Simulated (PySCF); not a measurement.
A molecule has these computed properties:

```
Property                                                                                          Result
--------------------------------------------------------------------------------------------  ----------
mean static polarisability (PBE/def2-TZVP, PySCF; gas phase, geometry PBE0-D3(BJ)/def2-SVP)   80.8 bohr³
orbital gap (PBE/def2-TZVP, PySCF; gas phase, geometry PBE0-D3(BJ)/def2-SVP)                     4.02 eV
highest occupied level (PBE/def2-TZVP, PySCF; gas phase, geometry PBE0-D3(BJ)/def2-SVP)         -5.51 eV
dipole moment (PBE/def2-TZVP, PySCF; gas phase, geometry PBE0-D3(BJ)/def2-SVP)                    1.43 D
highest occupied level (PBE0/def2-TZVP, PySCF; gas phase, geometry PBE0-D3(BJ)/def2-SVP)        -6.72 eV
mean static polarisability (PBE0/def2-TZVP, PySCF; gas phase, geometry PBE0-D3(BJ)/def2-SVP)  77.7 bohr³
orbital gap (PBE0/def2-TZVP, PySCF; gas phase, geometry PBE0-D3(BJ)/def2-SVP)                    6.09 eV
dipole moment (PBE0/def2-TZVP, PySCF; gas phase, geometry PBE0-D3(BJ)/def2-SVP)                   1.58 D
```

Task: Identify it.
A) C2H3BF2O2 (SMILES CC(=O)OB(F)F)
B) CHF2NOSi (SMILES O=C=N[SiH](F)F)
C) C2H5FOSi2 (SMILES FC1=CO[SiH2][SiH2]1)
D) C3H8F2Si (SMILES CCC[SiH](F)F)

Result: C, C2H5FOSi2 (SMILES FC1=CO[SiH2][SiH2]1). The others differ: CHF2NOSi (SMILES O=C=N[SiH](F)F) has orbital gap 6.89 eV (PBE/def2-TZVP, PySCF; gas phase, geometry B3LYP-D3(BJ)/def2-SVP) and highest occupied level -8.12 eV (PBE/def2-TZVP, PySCF; gas phase, geometry B3LYP-D3(BJ)/def2-SVP); C3H8F2Si (SMILES CCC[SiH](F)F) has orbital gap 6.96 eV (PBE/def2-TZVP, PySCF; gas phase, geometry PBE-D3(BJ)/def2-SVP) and highest occupied level -7.36 eV (PBE/def2-TZVP, PySCF; gas phase, geometry PBE-D3(BJ)/def2-SVP); C2H3BF2O2 (SMILES CC(=O)OB(F)F) has orbital gap 5.12 eV (PBE/def2-TZVP, PySCF; gas phase, geometry ωB97X-D3(BJ)/def2-SVP) and highest occupied level -6.95 eV (PBE/def2-TZVP, PySCF; gas phase, geometry ωB97X-D3(BJ)/def2-SVP).
